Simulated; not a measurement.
A starting guess for Be:

```xyz
1
Lattice="0.0000 1.5972 1.5972 1.5972 0.0000 1.5972 1.5972 1.5972 0.0000" Properties=species:S:1:pos:R:3 pbc="T T T"
Be     0.0000     0.0000     0.0000
```

Problem. What pressure does the unnamed program at the PBE level (PAW) find here?

Solution. -3.6 GPa.

Problem. Cell and atoms are relaxed under the start's symmetry. What changes?

Solution. The volume shrinks by 3.1 % and the energy changes by -3 meV/atom; space group Fm-3m. Structure at the end of this first relaxation, on an 18×18×18 k-mesh:
```xyz
1
Lattice="0.0000 1.5804 1.5804 1.5804 0.0000 1.5804 1.5804 1.5804 0.0000" Properties=species:S:1:pos:R:3 pbc="T T T"
Be     0.0000     0.0000     0.0000
```

The start of the workflow was typed in or built on a structure type; neither database checked (COD, Materials Project) lists it. It is not the phase usual at ambient conditions (space group No. 194). The PBE relaxation kept the symmetry of its start; its stability against distortions is not shown here.

Potentials: the later of the program's two PAW sets.
